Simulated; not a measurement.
With the unnamed program at the PBE level (PAW), Na2Se in the anti-fluorite structure (Fm-3m) relaxes to a = 6.849 Å. Na has 4 nearest neighbours from 2.97 Å (tetrahedral); Se has 8 nearest neighbours from 2.97 Å (cubic). Its formation energy from the elements is -1.07 eV/atom, with no fitted shifts.

The Kohn–Sham gap is 2.01 eV (direct). The valence maximum lies at Γ and the conduction minimum at Γ. The electron mass is 0.23 mₑ (isotropic).

An equation-of-state fit gives a bulk modulus of 23.9 GPa.

The workflow started from an entry of the Crystallography Open Database (COD). Its standing as an ambient phase is unchecked. The PBE relaxation kept the symmetry of its start; its stability against distortions is not shown here. The references are the lowest solids computed at this level, not always the standard phases. Spin–orbit coupling is left out wherever it is not named.

Potentials: the later of the program's two PAW sets.
